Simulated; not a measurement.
Starting cell, MoSe$_{2}$ (2H-MoS2 type, space group P6_3/mmc):

```yaml
crystal:
  lattice:
    - [3.30492, 0.00000, 0.00000]
    - [-1.65246, 2.86214, 0.00000]
    - [0.00000, 0.00000, 13.09141]
  atoms:
    - { symbol: Mo, position: [0.33333, 0.66667, 0.25000] }
    - { symbol: Mo, position: [0.66667, 0.33333, 0.75000] }
    - { symbol: Se, position: [0.33333, 0.66667, 0.62343] }
    - { symbol: Se, position: [0.66667, 0.33333, 0.12343] }
    - { symbol: Se, position: [0.66667, 0.33333, 0.37657] }
    - { symbol: Se, position: [0.33333, 0.66667, 0.87657] }
```

In this cell atom 4 (Se, nearest neighbour Mo at 2.527 Å; its periodic images, 3.3 Å or more away, move with it) is moved by s towards the nearest neighbour, unit vector (-0.654, 0.378, 0.656); all other atoms and the cell stay fixed.

Calculation: r2SCAN+rVV10 (plane waves to 500 eV, PAW, scalar-relativistic). k mesh 9×9×2 (Γ-centred), Fermi-Dirac smearing 0.05 eV. Energies are smeared free energies. Left out: 2 of 11 points, with atoms too close for the PAW data. As the smearing reaches across the gap at some points, energies and forces of such displacements shift with the k mesh and the smearing. F∥ is the force on the atom along that direction. MoSe2 is run without spin polarisation. MoSe2 was relaxed with its symmetry unable to fall. The PAW data are the program's earlier set. The zero of ΔE is the undisplaced structure.

Task: Estimate the ΔE (meV/cell) and F∥ (eV/Å) for s (Å) = -0.760, -0.304, -0.152, 0.152, 0.456.

Result: 
| s (Å) | ΔE (meV/cell) | F∥ (eV/Å) |
|---|---|---|
| -0.760 | 1638 | 2.820 |
| -0.304 | 399 | 2.243 |
| -0.152 | 116 | 1.407 |
| 0.152 | 160 | -2.285 |
| 0.456 | 2072 | -11.683 |

(A displaced cell: forces are minus the slopes of the energy, force constants its curvatures, and phonons follow from these.)
